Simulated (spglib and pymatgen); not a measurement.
ZnS: trigonal, a = 3.8061 Å, b = 3.8061 Å, c = 28.0558 Å, α = 90.00°, β = 90.00°, γ = 120.00°.

Problem. Give the spacings of the planes (-2 3 3) and (1 -1 3) and the angle between them.

Solution. d(-2 3 3) = 1.235 Å, d(1 -1 3) = 3.109 Å, angle between normals 147.1°; both lie in the zone [12 9 -1].

Problem. Compute d for (133) and (232) and their interplanar angle.

Solution. d(133) = 0.910 Å, d(232) = 0.755 Å, angle between normals 9.8°; both lie in the zone [-3 4 -3].

Problem. Give the spacings of the planes (3 -2 1) and (1 0 -1) and the angle between them.

Solution. d(3 -2 1) = 1.245 Å, d(1 0 -1) = 3.274 Å, angle between normals 41.9°; both lie in the zone [121].

Structure: Materials Project mp-555763, relaxed with DFT. Worked out with spglib and pymatgen to 0.01 Å.
